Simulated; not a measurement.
Input file for the program:

Input:
```yaml
crystal:
  lattice:
    - [2.2471001365, 1.2973638687, 7.334997]
    - [-2.2471001365, 1.2973638687, 7.334997]
    - [0.0, -2.5947277374, 7.334997]
  atoms:
    - { symbol: Te, position: [0.5, 0.5, 0.5] }
    - { symbol: Pb, position: [0.744696, 0.744696, 0.744696] }
    - { symbol: Pb, position: [0.255304, 0.255304, 0.255304] }
    - { symbol: Se, position: [0.0, 0.0, 0.0] }
kpoints:
  mp_grid: { grid: [7, 7, 7] }
hamiltonian:
  xc: r2scan
  pseudopotentials: { kind: paw }
scf:
  occupations: { method: gaussian, width: 0.01 }
relax:
  f_tol: 0.01
  max_steps: 60
  cell: { stress_tol: 0.008 }
output: { eigenvalues: true }
```

Output (shortened):

```
basis.fft_grid_basis auto: the FFT boxes are laid along the combinations [[1, 0, -1], [0, 1, -1], [0, 0, 1]] of the cell's own vectors, 4.494, 4.494 and 7.780 …
Pseudopotential: Te, paw, valence charge 16
Pseudopotential: Pb, paw, valence charge 14
Pseudopotential: Se, paw, valence charge 16
Functional definition: r2SCAN
Crystal: 4 atoms, lattice volume = 128.303 Å³
Basis set: ecut = 500 eV, 3261 PW (Γ), FFT grids on a1−a3, a2−a3, a3, exchange–correlation on 144×144×240 points (64 copies of the dense FFT grid, shifted against one another)
Bands: 36, of which v1, the nominal top of the filled ones, is band 30 counted from 1 (29 counted from 0)
Symmetry: 12 space group operations
Space group: R-3m (ITA 166), of the structure as read, at distance tolerance 5.0e-5 Å
k-points: 44 of 343
SCF iter   1: F=—  HF=-36316.987984 eV  |F-HF|=—  |Δ(HF+E_count)|=         —  Δρ=5.59e-3  dr2=4.33e-2  dr2_τ=4.54e-3  ethr=1.77e-3  ⟨swp⟩=8.0  Hψ=7228  notcnv=0
preconditioner: auto → Resta (q_TF=auto, 2.404 Å⁻¹)
SCF iter   2: F=—  HF=-36316.987288 eV  |F-HF|=—  |Δ(HF+E_count)|=   6.96e-4  Δρ=2.21e-3  dr2=6.54e-3  dr2_τ=3.48e-4  ethr=7.21e-5  ⟨swp⟩=2.8  Hψ=3100  notcnv=0  defer=65
SCF iter   3: F=—  HF=-36316.986981 eV  |F-HF|=—  |Δ(HF+E_count)|=   3.07e-4  Δρ=7.74e-4  dr2=9.55e-4  dr2_τ=3.14e-5  ethr=1.09e-5  ⟨swp⟩=2.6  Hψ=2525  notcnv=0  defer=65
SCF iter   4: F=—  HF=-36316.987142 eV  |F-HF|=—  |Δ(HF+E_count)|=   1.61e-4  Δρ=2.83e-4  dr2=7.02e-5  dr2_τ=4.21e-6  ethr=1.59e-6  ⟨swp⟩=3.0  Hψ=3038  notcnv=0  defer=65
SCF iter   5: F=—  HF=-36316.987188 eV  |F-HF|=—  |Δ(HF+E_count)|=   4.63e-5  Δρ=7.09e-5  dr2=4.47e-6  dr2_τ=1.61e-7  ethr=1.17e-7  ⟨swp⟩=2.0  Hψ=2839  notcnv=0  defer=65
SCF iter   6: F=-36316.987192 eV  HF=-36316.987192 eV  |F-HF|=4.66e-8  |Δ(HF+E_count)|=   3.92e-6  Δρ=7.93e-6  dr2=7.99e-8  dr2_τ=9.38e-9  ethr=1.67e-10  ⟨swp⟩=9.1  Hψ=9042  notcnv=0
SCF 1 converged in 6 iterations: F = -36316.987192 eV  dr2 = 7.99e-8
relax step   1: F+E_penalty+E_count = -36316.98719220 eV  Δ(F+E_penalty+E_count) = +0.000e0 eV  max|allowed force component| = 1.307e-2 eV/Å  Δτ_max = 0.0000 Å  P = -0.016 GPa  Ω = 128.303 Å³  (6 SCF iters, dr2 threshold 1.00e-7 eV, accepted)
Crystal: 4 atoms, lattice volume = 128.237 Å³
iter 1 solved again at ethr=1.27e-7 eV; its pass at ethr=3.10e-3 eV (dr2=7.60e-5 eV) is discarded
SCF iter   1: F=—  HF=-36316.986150 eV  |F-HF|=—  |Δ(HF+E_count)|=         —  Δρ=1.58e-4  dr2=7.49e-5  dr2_τ=8.62e-4  ethr=1.27e-7  ⟨swp⟩=2.7  Hψ=7376  notcnv=0
preconditioner: auto → Resta (q_TF=auto, 2.404 Å⁻¹)
SCF iter   2: F=—  HF=-36316.987200 eV  |F-HF|=—  |Δ(HF+E_count)|=   1.05e-3  Δρ=7.45e-5  dr2=4.58e-5  dr2_τ=2.74e-7  ethr=1.25e-7  ⟨swp⟩=2.7  Hψ=2760  notcnv=0
SCF iter   3: F=—  HF=-36316.987193 eV  |F-HF|=—  |Δ(HF+E_count)|=   7.10e-6  Δρ=4.87e-5  dr2=5.53e-6  dr2_τ=1.96e-7  ethr=7.63e-8  ⟨swp⟩=2.5  Hψ=2139  notcnv=0
SCF iter   4: F=—  HF=-36316.987194 eV  |F-HF|=—  |Δ(HF+E_count)|=   1.01e-6  Δρ=1.85e-5  dr2=1.44e-6  dr2_τ=1.78e-8  ethr=9.22e-9  ⟨swp⟩=2.0  Hψ=2002  notcnv=0
SCF iter   5: F=—  HF=-36316.987194 eV  |F-HF|=—  |Δ(HF+E_count)|=   5.84e-8  Δρ=5.25e-6  dr2=8.77e-8  dr2_τ=1.83e-9  ethr=2.39e-9  ⟨swp⟩=2.1  Hψ=2430  notcnv=0
SCF iter   6: F=-36316.987194 eV  HF=-36316.987194 eV  |F-HF|=3.06e-10  |Δ(HF+E_count)|=   1.50e-8  Δρ=2.08e-6  dr2=5.51e-9  dr2_τ=1.69e-10  ethr=1.78e-11  ⟨swp⟩=3.1  Hψ=6854  notcnv=0
SCF 2 converged in 6 iterations: F = -36316.987194 eV  dr2 = 5.51e-9
relax step   2: F+E_penalty+E_count = -36316.98719413 eV  Δ(F+E_penalty+E_count) = -1.929e-6 eV  max|allowed force component| = 1.469e-2 eV/Å  Δτ_max = 0.0041 Å  P = +0.004 GPa  Ω = 128.237 Å³  energy of the carried Pulay correction = +3.498e-6 eV  (6 SCF …
Crystal: 4 atoms, lattice volume = 128.257 Å³
iter 1 solved again at ethr=3.22e-8 eV; its pass at ethr=3.10e-3 eV (dr2=1.93e-5 eV) is discarded
SCF iter   1: F=—  HF=-36316.986949 eV  |F-HF|=—  |Δ(HF+E_count)|=         —  Δρ=7.84e-5  dr2=1.92e-5  dr2_τ=2.29e-4  ethr=3.22e-8  ⟨swp⟩=2.2  Hψ=6680  notcnv=0
preconditioner: auto → Resta (q_TF=auto, 2.404 Å⁻¹)
SCF iter   2: F=—  HF=-36316.987231 eV  |F-HF|=—  |Δ(HF+E_count)|=   2.83e-4  Δρ=3.89e-5  dr2=1.25e-5  dr2_τ=6.59e-8  ethr=3.20e-8  ⟨swp⟩=2.7  Hψ=2496  notcnv=0
SCF iter   3: F=—  HF=-36316.987224 eV  |F-HF|=—  |Δ(HF+E_count)|=   6.76e-6  Δρ=2.53e-5  dr2=1.41e-6  dr2_τ=5.61e-8  ethr=2.08e-8  ⟨swp⟩=2.6  Hψ=2240  notcnv=0
SCF iter   4: F=—  HF=-36316.987224 eV  |F-HF|=—  |Δ(HF+E_count)|=   7.19e-8  Δρ=9.62e-6  dr2=4.03e-7  dr2_τ=4.74e-9  ethr=2.34e-9  ⟨swp⟩=2.0  Hψ=2000  notcnv=0
SCF iter   5: F=—  HF=-36316.987224 eV  |F-HF|=—  |Δ(HF+E_count)|=   7.57e-9  Δρ=2.65e-6  dr2=2.14e-8  dr2_τ=5.50e-10  ethr=6.72e-10  ⟨swp⟩=2.1  Hψ=2414  notcnv=0
SCF iter   6: F=—  HF=-36316.987224 eV  |F-HF|=—  |Δ(HF+E_count)|=   3.87e-9  Δρ=1.03e-6  dr2=1.18e-9  dr2_τ=4.46e-11  ethr=3.57e-11  ⟨swp⟩=2.0  Hψ=2904  notcnv=0
SCF iter   7: F=—  HF=-36316.987224 eV  |F-HF|=—  |Δ(HF+E_count)|=  5.53e-10  Δρ=3.46e-7  dr2=2.00e-10  dr2_τ=3.72e-12  ethr=1.96e-12  ⟨swp⟩=2.0  Hψ=2904  notcnv=0
SCF iter   8: F=—  HF=-36316.987224 eV  |F-HF|=—  |Δ(HF+E_count)|=  4.37e-11  Δρ=1.11e-7  dr2=3.45e-11  dr2_τ=3.39e-13  ethr=1.00e-12  ⟨swp⟩=1.0  Hψ=1584  notcnv=0
SCF iter  10: F=-36316.987224 eV  HF=-36316.987224 eV  |F-HF|=1.46e-11  |Δ(HF+E_count)|=  7.28e-12  Δρ=6.05e-9  dr2=6.41e-14  dr2_τ=4.94e-15  ethr=1.00e-12  ⟨swp⟩=5.9  Hψ=6445  notcnv=0
SCF 3 converged in 10 iterations: F = -36316.987224 eV  dr2 = 6.41e-14
relax step   3: F+E_penalty+E_count = -36316.98722449 eV  Δ(F+E_penalty+E_count) = -3.229e-5 eV  max|allowed force component| = 4.314e-5 eV/Å  Δτ_max = 0.0020 Å  P = -0.002 GPa  Ω = 128.257 Å³  energy of the carried Pulay correction = +2.403e-6 eV  (10 SCF iters, accepted)
Crystal: 4 atoms, lattice volume = 128.257 Å³
iter 1 solved again at ethr=1.16e-7 eV; its pass at ethr=3.10e-3 eV (dr2=6.93e-5 eV) is discarded
SCF iter   1: F=—  HF=-36316.987223 eV  |F-HF|=—  |Δ(HF+E_count)|=         —  Δρ=1.17e-6  dr2=7.79e-10  dr2_τ=1.32e-10  ethr=1.16e-7  ⟨swp⟩=3.7  Hψ=11553  notcnv=0
preconditioner: auto → Resta (q_TF=auto, 2.404 Å⁻¹)
SCF iter   2: F=—  HF=-36316.987222 eV  |F-HF|=—  |Δ(HF+E_count)|=   8.83e-7  Δρ=7.14e-7  dr2=3.42e-10  dr2_τ=1.38e-10  ethr=1.30e-12  ⟨swp⟩=4.1  Hψ=5063  notcnv=0
SCF iter   3: F=—  HF=-36316.987222 eV  |F-HF|=—  |Δ(HF+E_count)|=  1.38e-10  Δρ=4.66e-7  dr2=1.24e-10  dr2_τ=2.29e-11  ethr=1.00e-12  ⟨swp⟩=1.0  Hψ=1584  notcnv=0
SCF iter   4: F=—  HF=-36316.987222 eV  |F-HF|=—  |Δ(HF+E_count)|=  6.55e-11  Δρ=2.52e-7  dr2=3.39e-11  dr2_τ=5.82e-12  ethr=1.00e-12  ⟨swp⟩=1.0  Hψ=1584  notcnv=0
SCF iter   5: F=—  HF=-36316.987222 eV  |F-HF|=—  |Δ(HF+E_count)|=  1.46e-11  Δρ=1.46e-7  dr2=1.18e-11  dr2_τ=1.93e-12  ethr=1.00e-12  ⟨swp⟩=1.0  Hψ=1584  notcnv=0
SCF iter   6: F=—  HF=-36316.987222 eV  |F-HF|=—  |Δ(HF+E_count)|=  7.28e-12  Δρ=9.31e-8  dr2=5.00e-12  dr2_τ=7.45e-13  ethr=1.00e-12  ⟨swp⟩=1.0  Hψ=1584  notcnv=0
SCF iter   7: F=—  HF=-36316.987222 eV  |F-HF|=—  |Δ(HF+E_count)|=  1.46e-11  Δρ=6.78e-8  dr2=2.65e-12  dr2_τ=3.99e-13  ethr=1.00e-12  ⟨swp⟩=1.0  Hψ=1584  notcnv=0
SCF iter   8: F=-36316.987222 eV  HF=-36316.987222 eV  |F-HF|=1.46e-11  |Δ(HF+E_count)|=  1.46e-11  Δρ=3.66e-8  dr2=7.68e-13  dr2_τ=1.16e-13  ethr=1.00e-12  ⟨swp⟩=4.0  Hψ=5930  notcnv=0
SCF 4 converged in 8 iterations: F = -36316.987222 eV  dr2 = 7.68e-13
relax step   4: F+E_penalty+E_count = -36316.98722216 eV  Δ(F+E_penalty+E_count) = +2.335e-6 eV  max|allowed force component| = 4.294e-5 eV/Å  Δτ_max = 0.0000 Å  P = -0.002 GPa  Ω = 128.257 Å³  stress off target by 2.90e-3 GPa  SCF on the basis re-selected at …
basis re-selected at this cell: Δ(F+E_penalty+E_count) = +2.335e-6 eV, ΔP =  0.000 GPa vs the last step
the relaxation is at rest under the 12 symmetry operations that the run kept from its start: a minimum is not shown …
SCF converged after 8 iterations
Stability not checked: this state was not tested for a lower state beside it, because too few of the mixer's solves of this state at the end of the SCF gave a …
Free energy (F): -36316.987222 eV
Harris-Foulkes:  -36316.987222 eV  (|F-HF|=1.46e-11)
Internal energy: -36316.987222 eV  (E = F + TS)
E sigma→0 (E₀):  -36316.987222 eV
Fermi energy:    8.716709 eV
--- Per-component energies (eV) ---
  E_band       = -805.104572
  E_kinetic    = 871.781100
  E_local      = -6039.729676  (includes V_loc(G=0)·N_el)
  E_nonlocal   = -204.088303
  E_hartree    = 2953.142604
  E_xc         = -630.841428
  E_vxc        = -508.030657  (∫ρ·V_xc dr)
  E_paw        = -27474.766144  (= ΣΔE_a)
  E_vpaw       = -864.282277  (= ΣTr[D̂ρ^β])
  E_aug_tail   = -0.000206  (compensation charges beyond the density's cutoff)
  E_vtau       = 32.960268  (kinetic-family band-sum trace: ∫τ·v_τ [+ j·A + Jᵃ·Aᵃ] dr)
  E_ewald      = -5792.936259
  E_core_change = 0.451090  (= ΣΔE_core)
  E_smearing   =  0.000000  (= −TS)
  E_closure    = 0.000000  (closes the sum)
  Σ components = -36316.987222   (vs F -36316.987222, Δ=0.00e0)
  [band-id]    e_kinetic+e_local+e_nonlocal+2·e_hartree+e_vxc+e_vpaw+e_augmentation_tail+e_vtau = -805.104542   (vs E_band -805.104572, Δ=2.94e-5)
--- Forces (eV/Å), atoms counted from 1 ---
  atom   1  Te     0.00000000     0.00000000     0.00000000
  atom   2  Pb     0.00000000     0.00000000     0.00004294
  atom   3  Pb     0.00000000     0.00000000    -0.00004294
  atom   4  Se     0.00000000     0.00000000     0.00000000
  max |Σ_I F_I| component: 2.31e-18 eV/Å
--- Stress (GPa, compression-positive) ---
       -0.000920       0.000000       0.000000
        0.000000      -0.000920       0.000000
        0.000000       0.000000      -0.002898
  P = ⅓ Tr σ = -0.0016 GPa (-0.016 kbar)
--- Band table (eV; the first three rows and the last of 44) ---
  k-point 0: bands = ["-39.5919", "-39.5919", "-39.5804", "-39.5804", "-39.5747", "-28.6481", "-28.6481", "-28.6464", "-28.6315", "-28.6315", "-9.1689", "-9.1689", "-9.1526", "-9.1526", "-9.1508", "-9.1495", "-9.1483", "-9.1483", "-9.1278", "-9.1278", …
  k-point 1: bands = ["-39.5919", "-39.5919", "-39.5804", "-39.5804", "-39.5747", "-28.6482", "-28.6481", "-28.6463", "-28.6315", "-28.6313", "-9.1779", "-9.1647", "-9.1554", "-9.1523", "-9.1521", "-9.1475", "-9.1462", "-9.1450", "-9.1316", "-9.1280", …
  k-point 2: bands = ["-39.5919", "-39.5919", "-39.5804", "-39.5804", "-39.5747", "-28.6483", "-28.6481", "-28.6461", "-28.6315", "-28.6309", "-9.1978", "-9.1690", "-9.1582", "-9.1548", "-9.1508", "-9.1433", "-9.1405", "-9.1357", "-9.1340", "-9.1272", …
  k-point 43: bands = ["-39.5919", "-39.5919", "-39.5804", "-39.5804", "-39.5747", "-28.6482", "-28.6481", "-28.6463", "-28.6315", "-28.6313", "-9.1730", "-9.1623", "-9.1601", "-9.1542", "-9.1501", "-9.1482", "-9.1450", "-9.1421", "-9.1333", "-9.1323", …
--- Relaxed structure (3 steps of the walk, 2 accepted, 1 SCFs on fresh bases) ---
  F+E_penalty+E_count = -36316.98722216 eV   max|allowed force component| = 4.294e-5 eV/Å   (the final SCF, on the basis selected at the relaxed cell)
  cell:  # Å, volume = 128.2574 Å³
    - [2.2471328991334993, 1.2973827842195904, 7.332198639845293]
    - [-2.2471328991334993, 1.2973827842195904, 7.332198639845293]
    - [0.0, -2.59476556843918, 7.332198639845293]
  atoms:
    - { symbol: Te, position: [0.5, 0.5, 0.5] }
    - { symbol: Pb, position: [0.7446053715431723, 0.7446053715431723, 0.7446053715431722] }
    - { symbol: Pb, position: [0.2553946284568279, 0.2553946284568279, 0.2553946284568279] }
    - { symbol: Se, position: [0.0, 0.0, 0.0] }
```

Cost: roughly 2.0 core-minutes on shared cores.

The workflow started from a Materials Project entry (that database holds measured and hypothetical structures alike); the Crystallography Open Database copy checked does not list it. With Te and Se taken as one species the cell comes close to the higher symmetry Fm-3m (the Pb atoms sit slightly off its sites), so it may be an ordered model of a mixed-site phase. Whether it is the stable phase at ambient conditions was not checked. The cell was relaxed with r²SCAN under the symmetry of its start; whether a distortion lowers the energy is not shown. Spin–orbit coupling is left out wherever it is not named.

Potentials: the later of the program's two PAW sets.

The program is a plane-wave DFT code.
